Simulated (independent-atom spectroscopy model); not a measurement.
Simulated characterisation of KBrF₄

Density 3.065 g/cm³ (from a cell in the Crystallography Open Database); formula mass 195 g/mol; mass fractions K 20.0 %, Br 41.0 %, F 39.0 %.

**Electron-excited X-ray lines.** Simulated for a thin foil from relativistic binary-encounter-Bethe cross sections with tabulated yields, Coster-Kronig feeding and branching; no absorption or detector response. Only a fixed set of main lines is modelled (Kα, Kβ; from Sc Lℓ, Lη, Lα, Lβ1-4,6,15, Lγ1-3; from Gd Mα and Mβ, which are rough), and Siegbahn partners within 80 eV are merged at their weighted mean. Lines under 0.5 % are left out.

Conditions: 120 keV beam, spectrum up to 20 keV.

```csv
energy (keV),assignment,relative intensity
0.677,"F Kα1,2",100.0
1.293,Br Lℓ,1.9
1.339,Br Lη,0.71
1.481,"Br Lα1,2",43.7
1.526,Br Lβ1,18.8
1.598,"Br Lβ3,4",2.5
3.313,"K Kα1,2",40.9
3.590,"K Kβ1,3",4.7
11.908,"Br Kα1,2",27.0
13.290,"Br Kβ1,3",4.1
```

**X-ray fluorescence.** Simulated primary fluorescence of a thick homogeneous sample (Sherman equation, xraylib cascade cross sections); no secondary enhancement or detector response. Only a fixed set of main lines is modelled (Kα, Kβ; from Sc Lℓ, Lη, Lα, Lβ1-4,6,15, Lγ1-3; from Gd Mα and Mβ, which are rough), and Siegbahn partners within 80 eV are merged at their weighted mean. Lines under 1 keV or 0.3 % are left out.

Conditions: 59.54 keV photons, incidence 30°, take-off 60° from the surface.

```tsv
energy (keV)	assignment	relative intensity	depth (μm)
11.908	Br Kα1,2	100.0	110
13.290	Br Kβ1,3	20.1	140
13.469	Br Kβ2	1.6	150
```

The depth is the 1/e sampling depth of each line in this geometry.

**Photoelectron survey.** Simulated survey. Each area is atoms × Dirac-Hartree-Slater cross section × dipole angular factor (unpolarised light) × TPP-2M mean free path, with flat transmission and tabulated elemental binding energies, so there are no chemical shifts. The TPP-2M gap parameter is set to 0, which shortens the paths if the solid is an insulator. Listed are full shells bound by more than 14 eV, with kinetic energy above 150 eV and area above 1 % of the strongest (a doublet is listed only if both partners pass the cuts on binding and kinetic energy, and then whole if its stronger partner passes 1 %); Auger lines and the 2s levels of N, O and F are left out, and shallow levels are bands in real solids.

Conditions: photon energy 1253.6 eV, 54.7° between source and analyser.

Peaks as binding energy (eV) (assignment, relative intensity): 18.3 (K 3p, 3.8), 27.0 (Br 4s, 1.6), 34.8 (K 3s, 2.6), 69.0 (Br 3d5/2, 18.2), 70.0 (Br 3d3/2, 12.5), 182.0 (Br 3p3/2, 27.6), 189.0 (Br 3p1/2, 14.1), 257.0 (Br 3s, 11.5), 294.6 (K 2p3/2, 23.0), 297.3 (K 2p1/2, 11.8), 378.6 (K 2s, 16.2), 685.4 (F 1s, 100.0).

**Photon attenuation.** Computed as the mass-weighted sum of elemental attenuation coefficients from the Elam tables.

```
hν (keV)  μ/ρ (cm²/g)  half-value layer (mm)  photo (%)  coherent (%)  incoherent (%)
    4.72        304.5                0.00743       99.3           0.7             0.0
   8.048        71.49                 0.0316       98.0           1.8             0.1
      15        51.82                 0.0436       98.6           1.2             0.2
    17.1        36.75                 0.0615       98.2           1.4             0.3
      50        2.008                   1.13       87.9           5.2             6.9
   59.54        1.272                   1.78       83.0           6.1            10.8
     200       0.1476                   15.3       19.0           5.9            75.2
     300       0.1098                   20.6        7.8           3.6            88.6
     559      0.07918                   28.6        2.0           1.5            96.5
   661.7      0.07292                   31.0        1.5           1.2            97.4
```
